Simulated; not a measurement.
Level of theory: DFT, PBE+U (U_eff = 6 eV on X's open shell), scalar-relativistic, collinear spin; plane waves to 420 eV with PAW datasets, 8×8×8 k-mesh, Gaussian smearing of 0.05 eV; PAW files: the program's generated set soft_2.

A compound XNi3 has these computed properties.

```yaml
Space_group: Pm-3m (No. 221)
Conventional_cell: a = 3.957 Å, b = 3.957 Å, c = 3.957 Å, α = 90.00°, β = 90.00°, γ = 90.00°
Volume: 15.49 Å³/atom
Band_gap: zero (metallic)
Density_of_states_at_the_Fermi_level: 1.4 states/(eV·atom)
Magnetic_state: ferrimagnetic
Site_spin_moments: X 6.77; Ni -0.41 μB
Spin_moment_of_the_cell: 5.92 μB
Bader_charges: X 0.91; Ni -0.30 e
f_electrons_orthogonalised_atomic_orbitals: X 6.92
Bulk_modulus_Birch–Murnaghan: 87 GPa
Pressure_derivative_B0′: 4.7
```

Sites: X on 1a, Ni on 3c.

**Question.** Which element is X?
A. Eu
B. Gd
C. Sm
D. Pm

**Answer.** A. X is Eu, so the compound is EuNi3.

The structure was built from a prototype; whether the compound forms in it isn't claimed.

No spin–orbit coupling, a notable omission for heavy elements. The run wasn't fully tested for a lower electronic state. Site moments are of spin, integrated over atomic spheres.

Cost: 8 of the runs behind this (inputs of 4 atoms) needed 14 to 42 s of wall time each (median 16 s), on 2 threads of Arm Neoverse V1. Launch command: `dft run input.yaml --threads 2 --pin off --max-ram 2662MiB --backend cpu --events-out ev --progress --plain --runs-dir out`. The hosts were shared, and the program was a development build.
